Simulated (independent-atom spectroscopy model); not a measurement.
X-ray reflectivity of Be / SiC

Simulated: specular X-ray reflectivity by Parratt recursion with Névot-Croce roughness and Henke factors; no beam divergence or background; θ is the grazing angle of incidence, not 2θ. Photon energy 6930.3 eV; layers from the top.

```csv
layer,density (g/cm³),thickness (nm),roughness of its top (nm)
Be,1.64,4.73,0.94
SiC,3.21,substrate,0.4
```

(θ (°), log₁₀ R): (0.100, 0.00), (0.150, -0.01), (0.200, -0.01), (0.250, -0.02), (0.300, -0.12), (0.350, -1.18), (0.400, -1.77), (0.450, -2.29), (0.500, -2.79), (0.550, -3.24), (0.600, -3.49), (0.650, -3.49), (0.700, -3.43), (0.750, -3.38), (0.800, -3.36), (0.850, -3.38), (0.900, -3.41), (0.950, -3.47), (1.000, -3.54), (1.050, -3.63), (1.100, -3.73), (1.150, -3.84), (1.200, -3.96), (1.250, -4.10), (1.300, -4.24), (1.350, -4.39), (1.400, -4.54), (1.450, -4.69), (1.500, -4.82), (1.550, -4.94), (1.600, -5.03), (1.650, -5.09), (1.700, -5.13), (1.750, -5.17), (1.800, -5.19), (1.850, -5.22), (1.900, -5.26), (1.950, -5.30), (2.000, -5.35), (2.050, -5.40), (2.100, -5.46), (2.150, -5.53), (2.200, -5.60), (2.250, -5.67), (2.300, -5.74), (2.350, -5.81), (2.400, -5.88), (2.450, -5.95), (2.500, -6.02), (2.550, -6.09)

The reflectivity stays below one half from 0.35° on. Away from its ends the grid shows 1 minimum deeper than 0.02 in log₁₀ R, and log₁₀ R is -6.1 at 2.55°.
